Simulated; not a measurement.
# A decomposition energy, worked out: Zn2InO

Theory: DFT PBE, scalar-relativistic, plane waves, PAW. All cells share a 420 eV cutoff and Γ-centred k meshes spaced at most about 0.3 Å⁻¹ (about 0.25 or finer for metals, 2π included). No spin polarisation.

Formation energies are uncorrected and refer to the elements' standard structures at the same level (O₂ as a molecule).

Temperature and zero-point effects are left out. In Zn2InO P-4m2 an odd number of electrons in the primitive cell allows no gap without spin; a larger cell or a magnetic state could open one.

A trial structure of Zn2InO (reached from: random cell; relaxed: space group P-4m2 (No. 115), a = 3.206 Å, c = 6.847 Å) has a formation energy of -0.578 eV/atom. At its composition the lowest mixture among the elements and 9 reference phases computed alike (others may be missing) consists of these:

```json
{"phase": "Zn (solid)", "source": "element", "ΔE_f (eV/atom)": "-0.004"}
{"phase": "In (solid)", "source": "element", "ΔE_f (eV/atom)": "-0.002"}
{"phase": "ZnO (P6_3mc)", "source": "Materials Project", "ΔE_f (eV/atom)": "-1.424"}
```

The lowest database cells of Zn (-0.004) and In (-0.002) lie slightly below the reference, hence the non-zero entries.

Question: Write the balanced decomposition and find its energy per atom, per formula unit and per mole of formula units.

Answer: Balancing Zn, In and O gives Zn2InO → Zn + In + ZnO. The left side holds 4 atoms, and the products take 1/4 (Zn), 1/4 (In) and 2/4 (ZnO) of them. The mixture therefore lies at 1/4 × (-0.004) + 1/4 × (-0.002) + 2/4 × (-1.424) = -0.714 eV/atom. The reaction energy is -0.714 − (-0.578) = -0.136 eV/atom. Times 4 atoms that is -0.544 eV per Zn2InO, and times 96.485 it is -52 kJ per mole of Zn2InO. Decomposition is downhill, so the trial structure is unstable against this mixture.
